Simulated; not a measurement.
Molecular dynamics on a 1×1×1 supercell (4 atoms) of Ga2BiAs (ordering on zincblende), relaxed with r2SCAN. Forces come from PBEsol in a plane-wave code: Langevin thermostat and barostat (NPT), 1300 K, steps of 3 fs. Spin polarisation is off, nuclei are classical, and the run is far too short for thermal averages. The structure comes from a prototype and may be hypothetical.

```yaml
crystal:
  lattice:
    - [2.1277348003, 1.2284482597, 6.9577156772]
    - [-2.1277348003, 1.2284482597, 6.9577156772]
    - [0.0, -2.4568965195, 6.9577156772]
  atoms:
    - { symbol: As, position: [-0.0004405033, -0.0004405033, -0.0004405033] }
    - { symbol: Bi, position: [0.5007905487, 0.5007905487, 0.5007905487] }
    - { symbol: Ga, position: [0.6324612637, 0.6324612637, 0.6324612637] }
    - { symbol: Ga, position: [0.1171886909, 0.1171886909, 0.1171886909] }
kpoints:
  mp_grid: { grid: [4, 4, 4] }
hamiltonian:
  xc: pbesol
scf:
  occupations: { method: fermi_dirac, width: 0.112 }
md:
  ensemble: npt_langevin
  temperature: 1300
  timestep: 3.0
  n_steps: 20
  initial_velocities: maxwell_boltzmann
  seed: 2421
```

Run as `dft run input.yaml --threads 4 --pin off --max-ram 3686MiB --backend cpu --events-out ev --progress --plain --runs-dir out`. It took 74 s on 4 threads of Arm Neoverse V1, with other jobs on the host, load about 0.8 per core; peak host memory 0.56 GiB.

```tsv
step	t (fs)	T (K)	free energy F from step 0 (meV/atom)	kinetic energy (meV/atom)	pressure (GPa)	volume (Å³/atom)	largest force (eV/Å)
0	0	975	0.0	126.0	0.56	27.28	0.24
1	3	856	0.7	110.6	0.56	27.26	0.34
2	6	1033	2.7	133.5	0.74	27.23	0.51
3	9	1097	6.4	141.8	0.88	27.21	0.68
4	12	970	11.8	125.4	0.98	27.16	0.84
5	15	857	18.2	110.7	1.13	27.09	0.99
6	18	962	25.7	124.3	1.42	27.01	1.13
7	21	701	33.9	90.6	1.56	26.91	1.24
8	24	612	42.3	79.1	1.82	26.79	1.33
9	27	658	52.2	85.0	2.17	26.66	1.45
10	30	725	63.1	93.7	2.55	26.54	1.61
11	33	739	73.8	95.5	2.89	26.41	1.82
12	36	750	83.7	97.0	3.17	26.30	2.01
13	39	990	93.0	127.9	3.53	26.20	2.12
14	42	912	101.3	117.9	3.68	26.11	2.19
15	45	850	106.5	109.9	3.80	26.03	2.21
16	48	844	110.2	109.1	3.89	25.98	2.21
17	51	747	113.0	96.5	3.92	25.94	2.16
18	54	783	115.9	101.2	4.05	25.89	2.12
19	57	749	119.0	96.8	4.20	25.83	2.08
20	60	588	120.4	76.0	4.29	25.76	2.00
```

The temperature goes from 975 K to 588 K in 60 fs. The thermostat hasn't had time to restore it. The atoms start on their lattice sites with kinetic energy alone, so much of it first passes into potential energy. The first value is 3/4 of the setting, since velocities are drawn without the motion of the centre of mass and T is counted over all atoms.

Positions (Å) and forces (eV/Å) at step 20:
```
cell (Å): 2.088 1.205 6.826; -2.088 1.205 6.826; 0.000 -2.411 6.826
As   0.119   0.064  -0.053     0.352   0.485   0.809
Bi  -0.009   0.007  10.321     1.097  -1.226   1.135
Ga   0.162   0.117  13.306    -0.400  -0.520  -1.163
Ga   0.081  -0.192   2.442    -1.049   1.260  -0.780
```
